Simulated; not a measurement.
Calculated with an electronic-structure code: Sc$_{6}$Te$_{2}$Os, vacancy hop by nudged elastic band

Run with:

```bash
dft run input.yaml --threads 4 --pin off --max-ram 8192MiB --backend cpu --events-out ev --progress --plain --runs-dir out
```

Input:

```yaml
crystal:
  lattice:
    - [7.55131584, 1.06e-06, 0.0]
    - [-3.775657, 6.53963188, 0.0]
    - [0.0, 0.0, 7.651312]
  atoms:
    - { symbol: Te, position: [0.33516994, 0.67096501, -0.00585687] }
    - { symbol: Te, position: [0.66642751, 0.3328671, 0.00040021] }
    - { symbol: Os, position: [-0.00148392, 0.00163384, 0.24951671] }
    - { symbol: Sc, position: [0.61357132, 0.0052774, 0.25298462] }
    - { symbol: Sc, position: [0.38803599, 0.3854854, 0.25027117] }
    - { symbol: Sc, position: [0.0030588, 0.61431895, 0.24930808] }
    - { symbol: Sc, position: [0.2327521, -0.00368529, 0.00047711] }
    - { symbol: Sc, position: [0.76980702, 0.76726426, 0.0004055] }
    - { symbol: Sc, position: [0.00142899, 0.24126099, -0.00446145] }
    - { symbol: Te, position: [0.32777808, 0.66623228, 0.50072165] }
    - { symbol: Te, position: [0.66922092, 0.33451232, 0.50082857] }
    - { symbol: Os, position: [-0.00032631, 0.00175831, 0.74995146] }
    - { symbol: Sc, position: [0.61115445, 0.00193191, 0.75107703] }
    - { symbol: Sc, position: [0.38879832, 0.38957645, 0.74703573] }
    - { symbol: Sc, position: [0.0005851, 0.60893, 0.75036395] }
    - { symbol: Sc, position: [0.2399158, 0.00471006, 0.50096832] }
    - { symbol: Sc, position: [0.76068032, 0.76093012, 0.49319096] }
kpoints:
  mp_grid: { grid: [2, 2, 2] }
magnetization:
  spin_polarized: false
scf:
  occupations: { method: fermi_dirac, width: 0.05 }
hamiltonian:
  pseudopotentials: { kind: paw }
  xc: pbe
basis:
  ecutwfc: 420
neb:
  images: 5
  relax_end_points: true
  climbing: true
  f_tol: 0.1
  max_iterations: 40
  order_check: false
  final_atoms:
    - { symbol: Te, position: [0.33516994, 0.67096501, -0.00585687] }
    - { symbol: Te, position: [0.66642751, 0.3328671, 0.00040021] }
    - { symbol: Os, position: [-0.00148392, 0.00163384, 0.24951671] }
    - { symbol: Sc, position: [0.61357132, 0.0052774, 0.25298462] }
    - { symbol: Sc, position: [0.38803599, 0.3854854, 0.25027117] }
    - { symbol: Sc, position: [0.00388421, 0.24357393, 0.50151749] }
    - { symbol: Sc, position: [0.2327521, -0.00368529, 0.00047711] }
    - { symbol: Sc, position: [0.76980702, 0.76726426, 0.0004055] }
    - { symbol: Sc, position: [0.00142899, 0.24126099, -0.00446145] }
    - { symbol: Te, position: [0.32777808, 0.66623228, 0.50072165] }
    - { symbol: Te, position: [0.66922092, 0.33451232, 0.50082857] }
    - { symbol: Os, position: [-0.00032631, 0.00175831, 0.74995146] }
    - { symbol: Sc, position: [0.61115445, 0.00193191, 0.75107703] }
    - { symbol: Sc, position: [0.38879832, 0.38957645, 0.74703573] }
    - { symbol: Sc, position: [0.0005851, 0.60893, 0.75036395] }
    - { symbol: Sc, position: [0.2399158, 0.00471006, 0.50096832] }
    - { symbol: Sc, position: [0.76068032, 0.76093012, 0.49319096] }
```

Origin of the cell: a database entry, scaled a little.

The cell is 1×1×2 cells of Sc6Te2Os with one Sc taken out; atom 6 (Sc) hops into the empty site, 3.40 Å away before the end points are relaxed. All atoms were shaken by about 0.02 Å first.

Output (shortened):

```
SCF iter   1: F=—  HF=-74193.528336 eV  Δρ=5.55e-3  dr2=2.71e-1  defer=2
SCF iter   2: F=—  HF=-74193.508214 eV  Δρ=2.77e-3  dr2=6.88e-2  defer=12
SCF iter   3: F=—  HF=-74193.500059 eV  Δρ=6.22e-4  dr2=5.42e-3  defer=12
[… 3 lines left out …]
SCF iter   7: F=—  HF=-74193.499297 eV  Δρ=1.47e-5  dr2=1.78e-6  defer=28
SCF iter   8: F=—  HF=-74193.499298 eV  Δρ=5.11e-6  dr2=1.89e-7  defer=28
SCF iter   9: F=-74193.499298 eV  HF=-74193.499298 eV  Δρ=1.71e-6  dr2=1.86e-8
NEB iter   1: max|band force component| = 3.945e0 eV/Å  barrier→ = 2.5012 eV  barrier← = 3.0062 eV  Δτ_max = 0.2000 Å  (70 SCF iters)
NEB iter   2: max|band force component| = 1.440e0 eV/Å  barrier→ = 1.1104 eV  barrier← = 1.6153 eV  Δτ_max = 0.1962 Å  (47 SCF iters)
NEB iter   3: max|band force component| = 3.769e-1 eV/Å  barrier→ = 0.7208 eV  barrier← = 1.2257 eV  CI = image 3  Δτ_max = 0.1709 Å  (42 SCF iters)
NEB iter   4: max|band force component| = 2.799e-1 eV/Å  barrier→ = 0.7119 eV  barrier← = 1.2169 eV  CI = image 3  Δτ_max = 0.0348 Å  (38 SCF iters)
NEB iter   5: max|band force component| = 6.519e-2 eV/Å  barrier→ = 0.7043 eV  barrier← = 1.2092 eV  CI = image 3  Δτ_max = 0.0000 Å  (32 SCF iters)
--- NEB band (7 images, 5 band iterations, 229 SCF iterations, 72 more in tests of the images' electronic states and relaxations of end points) ---
  forward barrier  = 0.704319 eV
  backward barrier = 1.209248 eV
  lagrangian_above_aufbau_ev (what the smearing adds, to first order; not taken off the barriers): saddle image -0.043684 eV, end points -0.054906 and -0.063417 eV
  climbing image's point = of an order that was not read
  energies are F+E_penalty+E_count in eV, relative to image 0
  image     s (Å)  Δ vs image 0  max|band force component| (eV/Å)
      0    0.0000      0.000000                                 —
      1    0.7301      0.023788                          2.845e-2
      2    1.4600      0.360711                          1.809e-2
  *   3    2.1896      0.704319                          6.519e-2
      4    2.7458      0.447542                          2.677e-2
      5    3.3022     -0.142305                          6.913e-3
      6    3.8586     -0.504929                                 —
```

The converged band:

```csv
image,path over all atoms (Å),ΔF (eV),Sc x,y,z (Å)
0,0.00,0.000,-2.28,3.95,1.95
1,0.73,0.024,-2.07,3.60,2.05
2,1.46,0.361,-1.78,3.08,2.40
3,2.19,0.704,-1.52,2.64,2.90
4,2.75,0.448,-1.32,2.29,3.28
5,3.30,-0.142,-1.12,1.94,3.62
6,3.86,-0.505,-0.93,1.62,3.90
```

Highest image (3), forces in eV/Å:

```xyz
17
Lattice="7.551 0.000 0.000 -3.776 6.540 0.000 0.000 0.000 7.651" Properties=species:S:1:pos:R:3:forces:R:3 pbc="T T T" image=3
Te   -0.004    4.390   -0.005    0.003   -0.018    0.017
Te    3.756    2.201   -0.006    0.014   -0.011    0.018
Os   -0.267    0.468    2.061   -0.036    0.063   -0.019
Sc    4.618    0.020    1.885    0.014   -0.009   -0.011
Sc    1.454    2.554    1.885    0.000   -0.017   -0.011
Sc   -1.521    2.640    2.898    0.013   -0.023    0.005
Sc    1.734   -0.010    0.129    0.007   -0.003    0.024
Sc    2.922    5.036    0.129   -0.001   -0.007    0.024
Sc   -0.905    1.573   -0.084    0.001   -0.002    0.035
Te    0.211    4.501    3.903    0.018    0.023   -0.005
Te    3.552    2.071    3.903   -0.029   -0.004   -0.005
Os    0.070   -0.116    5.707   -0.008    0.013   -0.007
Sc    4.803    0.084    5.666   -0.006    0.011   -0.008
Sc    1.306    2.425    5.666   -0.006    0.011   -0.008
Sc   -2.323    4.029    5.730    0.003   -0.005   -0.010
Sc    1.780   -0.170    3.654    0.015   -0.006   -0.019
Sc    3.037    4.916    3.654   -0.002   -0.016   -0.019
```

Barrier of this path: 0.70 eV forwards, 1.21 eV backwards, after 5 band iterations.

Caveats: no moments, though an odd count or open d shells may carry them; no spin-orbit coupling, though heavy elements are present; the k mesh is coarse if the cell is a metal; a small cell with a neutral vacancy and no spin, whose shape can make like sites unlike; the cell is held at a rescaled volume, and strain moves barriers; the hop was drawn among near neighbours and need not be the easiest path; few images and a loose tolerance, and neither the top nor the ends were tested for their order.

Time: 3.1 min on 4 threads of INTEL(R) XEON(R) PLATINUM 8581C CPU @ 2.30GHz (Emerald Rapids) (shared host), peak memory 2.9 GiB, from the program's own first density.
